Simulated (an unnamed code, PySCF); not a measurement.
### Question
Name substances whose values fall in all of these windows: atomisation energy 110 to 170 kcal/mol (CCSD(T)/CBS(def2-TZVPP,def2-QZVPP) + [CCSDT(Q) - CCSD(T)]/def2-SVP, the unnamed code); mean static polarisability 77 to 110 bohr³ (PBE/def2-TZVPD, PySCF).

### Answer
One answer among several that fit: 

```json
[
 {"substance": "BI2 (SMILES I[B]I, multiplicity 2)", "atomisation energy": "140.6 kcal/mol", "mean static polarisability": "93.6 bohr³", "conditions": "electronic, to ground-state atoms. No spin-orbit coupling; gas phase, geometry PBE0-D3(BJ)/def2-TZVP"},
 {"substance": "BiCl2 (SMILES [Cl][Bi][Cl], multiplicity 2)", "atomisation energy": "143.3 kcal/mol", "mean static polarisability": "79.2 bohr³", "conditions": "electronic, to ground-state atoms. No spin-orbit coupling; gas phase, geometry B3LYP-D3(BJ)/def2-TZVP"},
 {"substance": "BiBr2 (SMILES [Br][Bi][Br], multiplicity 2)", "atomisation energy": "125.1 kcal/mol", "mean static polarisability": "99.9 bohr³", "conditions": "electronic, to ground-state atoms. No spin-orbit coupling; gas phase, geometry B3LYP-D3(BJ)/def2-SVP"}
]
```

Stability and synthesis are not judged here.
